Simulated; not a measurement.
The relaxed structure here is a generated cell of NbP: the first start was made by placing the elements on the sites of a structure type, and the end was not matched to a known phase here, so it may be hypothetical.

A relaxed structure of NbP. All values below come from PBEsol (plane waves to 420 eV, PAW, scalar-relativistic).

```xyz
8
Lattice="4.9176 0.0000 0.0000 0.0000 4.9176 0.0000 0.0000 0.0000 4.9176" Properties=species:S:1:pos:R:3 pbc="T T T"
Nb     0.6880     0.6880     0.6880
Nb     3.1467     1.7708     4.2296
Nb     4.2296     3.1467     1.7708
Nb     1.7708     4.2296     3.1467
P      4.1509     4.1509     4.1509
P      1.6921     3.2255     0.7667
P      0.7667     1.6921     3.2255
P      3.2255     0.7667     1.6921
```

Find the space group and the Wyckoff positions (tolerance 0.01 Å).

Space group P2₁3 (No. 198); a = 4.9176 Å, b = 4.9176 Å, c = 4.9176 Å, α = 90.00°, β = 90.00°, γ = 90.00°

```csv
atom,site,symmetry,x,y,z
Nb,4a,.3.,0.1399,0.1399,0.1399
P,4a,.3.,0.8441,0.8441,0.8441
```

This is the AFLOW prototype AB_cP8_198_a_a (B20, as in FeSi).

Give the shortest distances between elements (the closest pairs, up to four, under 3.6 Å).

Nb–P 2.52 Å; Nb–Nb 3.02 Å; P–P 3.04 Å.

- Volume per atom: 14.86 Å³
- Band gap: no gap (metallic)
- Density of states at the Fermi level: about 0.57 states/eV/atom (0.05 eV Fermi–Dirac broadening, 10×10×10 k-mesh)

No spin polarisation in the result.

The run could not lose the symmetry of its start: the end is stationary, and may be a saddle point rather than a minimum.
